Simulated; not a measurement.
Theory: DFT PBE, scalar-relativistic, plane waves, PAW. All cells share a 420 eV cutoff and Γ-centred k meshes spaced at most about 0.3 Å⁻¹ (about 0.25 or finer for metals, 2π included). No spin polarisation.

The zero of energy is the elements' standard structures at the same level; no fitted shifts are applied. The references include crystalline Hg.

All energies are static (0 K, no zero-point motion). These runs have no spin–orbit coupling, which can matter for Hg.

The competitors are the elements and 8 reference phases of this chemical system (from databases or known types: K2Hg7, K3Hg, K3Hg11, K5Hg7, KHg, KHg11, KHg2, KHg6), relaxed at the same level; other known phases may be missing.

Question: Find a crystal containing K and Hg that lies within 0.1 eV/atom of the hull of database phases or under it, and is metallic.

Answer: KHg2, space group P4/mmm (No. 123), at -0.210 eV/atom against the elements, with no gap on its mesh. K has 8 Hg at 3.63 Å; Hg is surrounded by 4 Hg at 3.25 Å and 4 K at 3.63 Å.

```
CELL_PARAMETERS angstrom
4.59229 0.00000 0.00000
0.00000 4.59229 0.00000
0.00000 0.00000 5.62871
ATOMIC_POSITIONS crystal
K 0.00000 0.00000 0.00000
Hg 0.00000 0.50000 0.50000
Hg 0.50000 0.00000 0.50000
```

The lowest competing phase:

| phase | space group | source | share of atoms | ΔE_f (eV/atom) |
| --- | --- | --- | --- | --- |
| KHg2 | Imma (No. 74) | Materials Project | 1.0000 | -0.289 |

The candidate lies 79 meV/atom above it. The candidate matches no cell in the subsets of the Crystallography Open Database and the Materials Project at hand. It is metastable at best. Whether it is a true minimum wasn't tested by phonons. Other answers may fit too; this one was computed.
